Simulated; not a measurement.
AlN:
```
CELL_PARAMETERS angstrom
      0.00000     2.02226     2.02226
      2.02226     0.00000     2.02226
      2.02226     2.02226     0.00000
ATOMIC_POSITIONS crystal
  Al 0.00000 0.00000 0.00000
  N  0.50000 0.50000 0.50000
```

x, y and z are the axes in which the lattice vectors are written.

Task: Give the high-frequency dielectric tensor and the Born effective charge tensors of the independent atoms from DFPT, PBEsol in a plane-wave PAW code.

Result: 
ε∞:
```
5.17  0.00  0.00
0.00  5.17  0.00
0.00  0.00  5.17
```
Z* of atom 1 (Al), rows: field, columns: displacement, in e:
```
2.97  0.00  0.00
0.00  2.97  0.00
0.00  0.00  2.97
```
Z* of atom 2 (N), rows: field, columns: displacement, in e:
```
-2.97   0.00   0.00
 0.00  -2.97   0.00
 0.00   0.00  -2.97
```

Space group Fm-3m (rock salt). This is a known high-pressure phase of the composition, computed here at zero pressure and temperature. The cell was relaxed with PBEsol under the symmetry of its start; phonons on a q-mesh show no instability. The volume moved by -16 % from the start of the relaxation.

Potentials: the earlier of the program's two PAW sets. The files were generated under PBE; for other functionals the program regenerates the frozen cores, and for LDA and PBEsol the local potential too.
